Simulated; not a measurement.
# FrI in the rocksalt structure

Level of theory: DFT, r²SCAN, scalar-relativistic, no spin polarisation; plane waves to 600 eV with PAW datasets, 6×6×6 k-mesh, Gaussian smearing of 0.05 eV; PAW files: the program's generated set soft_2.

```
Fr I
1.0
     0.00000    3.97051    3.97051
     3.97051    0.00000    3.97051
     3.97051    3.97051    0.00000
Fr I
1 1
Direct
  0.50000 0.50000 0.50000
  0.00000 0.00000 0.00000
```

The start was a prototype's sites filled with these elements, not a measured cell.

The cell has space group Fm-3m (read at 0.01 Å). In it the stress is 0.00, 0.00, 0.00, 0.00, 0.00, 0.00 GPa and the largest force component 0.000 eV/Å. Each change below starts from this cell, without further relaxation. Stress is in GPa, positive in compression, in the order xx, yy, zz, yz, xz, xy; energies are counted from the cell above.

Task: One atom was moved along a Cartesian axis, and these forces appeared. Which atom, and about how far?
```
atom  Fx (eV/Å)      Fy     Fz
 Fr1      0.000  -0.071  0.000
  I2      0.000   0.071  0.000
```

Result: Atom 1 (Fr) is moved by 0.08 Å along y; the energy changes by 2.8 meV per cell. Moving the other atom the opposite way is the same thing.

Task: A single strain component, atoms carried along, gave the stress -0.02, -0.21, -0.02, 0.00, 0.00, 0.00. Which component, and about how large?

Result: An engineering strain of 1 % in yy; the energy changes by 0.8 meV per cell.

Task: All atoms and the cell are disturbed at random:
```
CELL_PARAMETERS angstrom
0.00829 3.92629 3.90345
3.95602 -0.03334 3.94508
3.93971 3.95161 -0.01703
ATOMIC_POSITIONS crystal
Fr 0.49939 0.50553 0.48404
I 0.00061 0.99447 0.01596
```
Give the energy change, the stress and the forces.

Result: 13.8 meV per cell; stress 0.25, 0.28, 0.26, 0.04, 0.00, -0.02 GPa. The gap on the mesh goes from 4.10 eV to 4.14 eV.
| atom | Fx (eV/Å) | Fy | Fz |
| --- | --- | --- | --- |
| Fr1 | 0.078 | 0.123 | -0.040 |
| I2 | -0.078 | -0.123 | 0.040 |

Kohn–Sham gaps of semilocal functionals lie under measured ones, often by a third or more. Spin–orbit coupling, which matters for such heavy elements, is left out.

Time and hardware: 4 timed runs behind this (r2SCAN single point; inputs of 2 atoms) took 12 to 46 s of wall time each, on 2 threads (processor not recorded). The program was a development build.
